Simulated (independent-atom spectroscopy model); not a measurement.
# Ho₅Si₂Sb₂: electron backscattering and penetration

Material: Ho₅Si₂Sb₂, density 8.162 g/cm³ (from a DFT-relaxed cell). Monte Carlo simulation with 6000 electron tracks, free-atom Dirac elastic cross sections and the Joy-Luo stopping power; no straggling, secondaries or channelling.

Beam tilt 60° from the normal.

```csv
beam (keV),backscatter coefficient,mean exit energy / beam energy,depth holding 99 % of tracks (nm),median deposition depth (nm),radius holding 90 % of exits (nm)
5,0.58,0.79,130,31,75
7,0.58,0.80,210,52,120
30,0.61,0.83,2100,560,1100
```

Run: 1.1 s of CPU time on 1 thread of Intel(R) Xeon(R) Processor @ 2.60GHz (shared host), peak memory 0.87 GiB.
